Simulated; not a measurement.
Data:

TiOF:
```cif
data_F2O2Ti2
_chemical_formula_sum 'Ti2 F2 O2'
_space_group_name_H-M_alt 'P 1'
_space_group_IT_number 1
_cell_length_a 4.74416
_cell_length_b 4.74416
_cell_length_c 3.08101
_cell_angle_alpha 90.000
_cell_angle_beta 90.000
_cell_angle_gamma 95.013
loop_
_space_group_symop_operation_xyz
  'x, y, z'
loop_
_atom_site_label
_atom_site_type_symbol
_atom_site_fract_x
_atom_site_fract_y
_atom_site_fract_z
_atom_site_occupancy
Ti1 Ti 0.00000 0.00000 0.00000 1
Ti2 Ti 0.50000 0.50000 0.50000 1
F1 F 0.29952 0.70048 0.00000 1
O1 O 0.80116 0.80116 0.50000 1
F2 F 0.70048 0.29952 0.00000 1
O2 O 0.19884 0.19884 0.50000 1
```
The run is spin-polarised.

This is the r²SCAN-relaxed structure.

### Question
All from the unnamed program at the r²SCAN level (PAW), unless another level is named. Estimate the magnetic order.

### Answer
ferromagnetic.

### Question
And the Bader charges?

### Answer
Ti +2.01 to +2.13, F -0.80, O -1.27 e.

Space group Cmmm. The start of the workflow was typed in or built on a structure type; neither database checked (COD, Materials Project) lists it. Whether it is the stable phase at ambient conditions was not checked. The r²SCAN relaxation kept the symmetry of its start; its stability against distortions is not shown here. Spin order of the final state: ferromagnetic, chosen from 2 collinear starts compared on coarse meshes (ties went to the first, and starts can fall back to one state), not a proven ground state. Other orbital occupations within this spin state were not tried. No Hubbard U is applied.

Potentials: the earlier of the program's two PAW sets. The files were generated under PBE; for other functionals the program regenerates the frozen cores, and for LDA and PBEsol the local potential too.
